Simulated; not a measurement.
BiBN$_{2}$ (P3m1), relaxed with PBE (plane waves, PAW): a = 3.031 Å, b = 3.031 Å, c = 6.139 Å, α = 90.00°, β = 90.00°, γ = 120.00°.

| Quantity | Result |
|---|---|
| ΔH_f (eV/atom) | 0.70 |
| B₀ by P(V) fit (GPa) | 83.4 |

Question: The same phase is relaxed and computed with r²SCAN in the same code. What are the cell and these values now?

Answer: a = b = 3.0110 Å, c = 6.1024 Å, α = β = 90.00°, γ = 120.00°.

- ΔH_f (eV/atom): 0.67
- B₀ by P(V) fit (GPa): 92.3

Typed or built starts, not in the databases checked: BiBN2, P3m1 (Bi on 1b, N on 1b, B on 1c, N on 1c). All cells were relaxed under the symmetry of their starts (and spin orders); stability against distortions was not tested throughout. Spin–orbit coupling is left out wherever it is not named.

Potentials: the earlier of the program's two PAW sets. The files were generated under PBE; for other functionals the program regenerates the frozen cores, and for LDA and PBEsol the local potential too.

The program is a plane-wave DFT code.

Formation energies count from the lowest solids of the elements computed at the same level, not from gases.
